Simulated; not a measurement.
# Is this Zr3TiC4 stable against decomposition?

The calculation used DFT PBE, scalar-relativistic, plane waves, PAW. Settings: cutoff 420 eV, Γ-centred meshes spaced at most about 0.3 Å⁻¹, and about 0.25 Å⁻¹ or finer for metals (2π included), Gaussian smearing. No spin polarisation.

Formation energies are uncorrected and refer to the elements' standard structures at the same level.

All energies are static (0 K, no zero-point motion). The reference form of C is held partly by dispersion forces, which this level lacks.

The competitors are the elements and 10 reference phases of this chemical system (from databases or known types, among them Ti2C, Ti3C2, Ti8C5, TiC, Zr10C9, ZrC, ZrTi, ZrTi2), relaxed at the same level; other known phases may be missing.

The candidate was reached from: Zr and Ti ordered on rock salt sites.

```cif
data_structure
_symmetry_space_group_name_H-M 'Cmmm'
_symmetry_Int_Tables_number 65
_cell_length_a 6.5377
_cell_length_b 9.2430
_cell_length_c 3.2756
_cell_angle_alpha 90.000
_cell_angle_beta 90.000
_cell_angle_gamma 90.000
_cell_volume 197.94
loop_
_atom_site_label
_atom_site_type_symbol
_atom_site_symmetry_multiplicity
_atom_site_Wyckoff_symbol
_atom_site_fract_x
_atom_site_fract_y
_atom_site_fract_z
_atom_site_occupancy
Zr1 Zr 2 a 0.00000 0.00000 0.00000 1
Zr2 Zr 4 f 0.25000 0.25000 0.50000 1
Ti1 Ti 2 b 0.50000 0.00000 0.00000 1
C1 C 4 i 0.50000 0.24518 0.00000 1
C2 C 4 h 0.25966 0.00000 0.50000 1
```

Problem. Is it stable, and against what?

Solution. Not stable. Its formation energy is -0.800 eV/atom. The lowest competing mixture at this composition is this:

| phase | space group | source | share of atoms | ΔE_f (eV/atom) |
| --- | --- | --- | --- | --- |
| TiC | Fm-3m (No. 225) | textbook type | 0.2500 | -0.831 |
| ZrC | Fm-3m (No. 225) | textbook type | 0.7500 | -0.858 |

The mixture lies at -0.851 eV/atom, and the candidate lies 51 meV/atom above it. The candidate matches no cell in the subsets of the Crystallography Open Database and the Materials Project at hand. It is metastable at best. Whether it is a true minimum wasn't tested by phonons.
